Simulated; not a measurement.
Gd (hcp (Mg type), P6_3/mmc) under volume change, DFT-PBEsol with PAW potentials, shape and atoms relaxed at each volume.

```json
[
 {"V (Å³/atom)": "27.869", "E − E(relaxed) (meV/atom)": "33.2", "P (GPa)": "4.12"},
 {"V (Å³/atom)": "28.788", "E − E(relaxed) (meV/atom)": "14.1", "P (GPa)": "2.57"},
 {"V (Å³/atom)": "29.707", "E − E(relaxed) (meV/atom)": "[?]", "P (GPa)": "[?]"},
 {"V (Å³/atom)": "30.626", "E − E(relaxed) (meV/atom)": "0.0", "P (GPa)": "0.00"},
 {"V (Å³/atom)": "31.544", "E − E(relaxed) (meV/atom)": "3.1", "P (GPa)": "-1.05"},
 {"V (Å³/atom)": "32.463", "E − E(relaxed) (meV/atom)": "11.8", "P (GPa)": "-1.97"},
 {"V (Å³/atom)": "33.382", "E − E(relaxed) (meV/atom)": "[?]", "P (GPa)": "[?]"}
]
```

Fill in the missing entries.


- 33.382, E − E(relaxed) (meV/atom): 25.4
- 33.382, P (GPa): -2.77
- 29.707, E − E(relaxed) (meV/atom): 3.4
- 29.707, P (GPa): 1.20

What does a third-order Birch–Murnaghan fit give for V₀, B₀ and B′?

V₀ = 30.63 Å³/atom, B₀ = 37.3 GPa, B′ = 3.4.

Symmetry was held in the PBEsol relaxation, as lowered by the spin order. The final state is antiferromagnetic, chosen from 5 collinear starts compared on coarse meshes (ties went to the first, and starts can fall back to one state), not a proven ground state. Textbook magnetic order: ferromagnetic. Caveat: open 4f shells can settle in a state that is not the lowest. No Hubbard U is applied. Spin–orbit coupling is left out wherever it is not named.

Potentials: the later of the program's two PAW sets.
